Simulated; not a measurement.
SnTe$_{2}$:
```cif
data_Sn3Te6
_chemical_formula_sum 'Sn3 Te6'
_space_group_name_H-M_alt 'R-3m :H'
_space_group_IT_number 166
_space_group_name_Hall '-R 3 2"'
_cell_length_a 4.13936
_cell_length_b 4.13936
_cell_length_c 18.48898
_cell_angle_alpha 90.000
_cell_angle_beta 90.000
_cell_angle_gamma 120.000
loop_
_atom_site_label
_atom_site_type_symbol
_atom_site_symmetry_multiplicity
_atom_site_Wyckoff_symbol
_atom_site_fract_x
_atom_site_fract_y
_atom_site_fract_z
_atom_site_occupancy
Sn1 Sn 3 a 0.00000 0.00000 0.00000 1
Te1 Te 6 c 0.00000 0.00000 0.23498 1
```
(The calculation used a cell of 3 atoms; values per cell refer to that cell.)

This is the PBE+D3(BJ)-relaxed structure.

Task: All from PBE+D3(BJ) in a plane-wave PAW code, unless another level is named. Estimate the electronic character.

Result: metallic (no gap).

Task: Give the density of states at the Fermi level.

Result: 0.79 states/eV per atom (mean over ±0.08 eV).

Task: Predict the formation energy from the elements (no fitted shifts).

Result: -10 kJ/mol of atoms.

A made-up cell: these elements were put on the sites of a structure type; neither database checked (COD, Materials Project) lists it. Whether it is the stable phase at ambient conditions was not checked. The cell was relaxed with PBE+D3(BJ) under the symmetry of its start; its stability against distortions is not shown here. The references are the lowest solids computed at this level, not always the standard phases. Spin–orbit coupling is left out wherever it is not named.

Potentials: the earlier of the program's two PAW sets.
